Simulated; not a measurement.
The relaxed structure here is a generated cell of GeS: the first start was made by placing the elements on the sites of a structure type, and the end was not matched to a known phase here, so it may be hypothetical.

One stationary structure of GeS. All values below come from PBEsol (plane waves to 420 eV, PAW, scalar-relativistic).

```cif
data_Ge4S4
_chemical_formula_sum 'Ge4 S4'
_space_group_name_H-M_alt 'P 1'
_space_group_IT_number 1
_cell_length_a 3.28003
_cell_length_b 6.89946
_cell_length_c 7.56225
_cell_angle_alpha 90.000
_cell_angle_beta 90.000
_cell_angle_gamma 90.000
loop_
_space_group_symop_operation_xyz
  'x, y, z'
loop_
_atom_site_label
_atom_site_type_symbol
_atom_site_fract_x
_atom_site_fract_y
_atom_site_fract_z
_atom_site_occupancy
Ge1 Ge 0.50000 0.00000 0.66993 1
Ge2 Ge 0.50000 0.00000 0.33007 1
Ge3 Ge 0.00000 0.50000 0.00000 1
Ge4 Ge 0.00000 0.50000 0.50000 1
S1 S 0.00000 0.23619 0.74914 1
S2 S 0.00000 0.23619 0.25086 1
S3 S 0.00000 0.76381 0.74914 1
S4 S 0.00000 0.76381 0.25086 1
```

Question: Find the space group and the Wyckoff positions (tolerance 0.01 Å).

Answer: Space group Pmmm (No. 47); a = 3.2800 Å, b = 6.8995 Å, c = 7.5622 Å, α = β = γ = 90.00°

| atom | site | symmetry | x | y | z |
|---|---|---|---|---|---|
| Ge | 2s | mm2 | 0.5000 | 0.0000 | 0.3301 |
| Ge | 1e | mmm | 0.0000 | 0.5000 | 0.0000 |
| Ge | 1g | mmm | 0.0000 | 0.5000 | 0.5000 |
| S | 4u | m.. | 0.0000 | 0.2362 | 0.2509 |

Question: Give the shortest distances between elements (the closest pairs, up to four, under 3.6 Å).

Answer: Ge–S 2.39 Å; Ge–Ge 2.57 Å; S–S 3.26 Å.

```json
{
  "volume_per_atom": "21.39 Å³",
  "band_gap": "zero (metallic)",
  "Density of states at the Fermi level": "about 0.21 states/eV/atom (0.05 eV Fermi–Dirac broadening, 14×7×6 k-mesh)"
}
```

No spin polarisation in the result.

The run could not lose the symmetry of its start, so the end can be a saddle point.

It was reached from a disturbed copy of a P4₂/mmc (No. 131) cell, against which it lies -0.14 eV/atom.
